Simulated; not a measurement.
Bi$_{2}$SO$_{2}$ in space group P-3m1 (No. 164; Bi on 2d, S on 1b, O on 2d) at seven volumes, plane-wave PAW PBEsol, shape and atoms relaxed at each. One row is withheld.

```tsv
V (Å³/atom)	P (GPa)
16.550	12.49
17.096	7.61
17.642	?
18.187	0.00
18.733	-2.92
19.278	-5.37
19.824	-7.41
```

Task: Fit the shown pressures and predict the withheld one.

Result: Third-order Birch–Murnaghan: P = (3/2)B₀(x^(7/2) − x^(5/2))[1 + (3/4)(B′ − 4)(x − 1)] with x = (V₀/V)^(2/3). Least squares on the six rows gives V₀ = 18.188 Å³/atom, B₀ = 105.7 GPa, B′ = 4.77. At V = 17.642, x = 1.0205 and P = 3.46 GPa. The run itself gave 3.48 GPa.

The start of the workflow was typed in or built on a structure type; neither database checked (COD, Materials Project) lists it. Its standing as an ambient phase is unchecked. Symmetry was held in the PBEsol relaxation; its stability against distortions is not shown here. The volume moved by 33 % from the start of the relaxation. Spin–orbit coupling is left out wherever it is not named.

Potentials: the earlier of the program's two PAW sets. The files were generated under PBE; for other functionals the program regenerates the frozen cores, and for LDA and PBEsol the local potential too.
